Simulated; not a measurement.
## Nb2B and its competing phases

All numbers below come from an electronic-structure code, DFT PBE, scalar-relativistic, plane waves, PAW. All cells share a 420 eV cutoff and Γ-centred k meshes spaced at most about 0.3 Å⁻¹ (about 0.25 or finer for metals, 2π included). No spin polarisation.

Formation energies are uncorrected and refer to the elements' standard structures at the same level.

Temperature and zero-point effects are left out.

The competitors are the elements and 6 reference phases of this chemical system (from databases or known types: Nb2B3, Nb3B2, Nb3B4, Nb5B6, NbB, NbB2), relaxed at the same level; other known phases may be missing.

The candidate was reached from: Lu2C type (R-3m).

```cif
data_structure
_symmetry_space_group_name_H-M 'P 1'
_symmetry_Int_Tables_number 1
_cell_length_a 5.1933
_cell_length_b 5.1933
_cell_length_c 5.1933
_cell_angle_alpha 36.849
_cell_angle_beta 36.849
_cell_angle_gamma 36.849
_cell_volume 45.13
loop_
_atom_site_label
_atom_site_type_symbol
_atom_site_fract_x
_atom_site_fract_y
_atom_site_fract_z
_atom_site_occupancy
Nb1 Nb 0.24970 0.24970 0.24970 1
Nb2 Nb 0.75030 0.75030 0.75030 1
B1 B 0.50000 0.50000 0.50000 1
```

The lowest competing mixture at this composition:

```tsv
phase	space group	source	share of atoms	ΔE_f (eV/atom)
Nb	-	element	0.1667	0.000
Nb3B2	P4/mbm (No. 127)	Materials Project	0.8333	-0.659
```

Problem. What are the hull's energy here, the candidate's formation energy and its margin?

Solution. The hull lies at -0.549 eV/atom, the weighted sum of the last column. The candidate has -0.287 eV/atom, which is 0.26 eV/atom above it. The candidate matches no cell in the subsets of the Crystallography Open Database and the Materials Project at hand. A phase this far over the hull is unlikely to be made. It has the anti-cadmium chloride type.
